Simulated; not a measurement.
TiW2C2O2:
```xyz
7
Lattice="2.9461 0.0000 0.0000 -1.4730 2.5514 0.0000 0.0000 0.0000 42.0000" Properties=species:S:1:pos:R:3 pbc="T T F"
O      1.4730     0.8505    17.1881
W      0.0000     1.7009    18.4012
C      1.4730     0.8505    19.7019
Ti     0.0000     0.0000    21.0000
C      0.0000     1.7009    22.2981
W      1.4730     0.8505    23.5988
O      0.0000     1.7009    24.8119
```
Free-standing layer in the xy plane with vacuum along z and no interaction between images.

Relaxed with PBE.

**Question.** All from the unnamed program at the PBE level (PAW), unless another level is named. Give the highest zone-centre frequency.

**Answer.** 770 cm⁻¹.

**Question.** Give the dynamical stability at Γ.

**Answer.** no clearly imaginary mode.

Space group P-3m1 (ordered double-metal MXene-type). The layer was typed in or built on a layer type; whether it exists free-standing was not checked. Symmetry was held in the PBE relaxation. No spin polarisation was allowed. No Hubbard U is applied. Without spin polarisation and U, an open-shell compound can come out a false metal. As this level gives no gap, phonon frequencies hold no LO–TO term and depend on the k-mesh and smearing (Fermi–Dirac, 0.1 eV here). Spin–orbit coupling is left out wherever it is not named.

Potentials: the later of the program's two PAW sets.
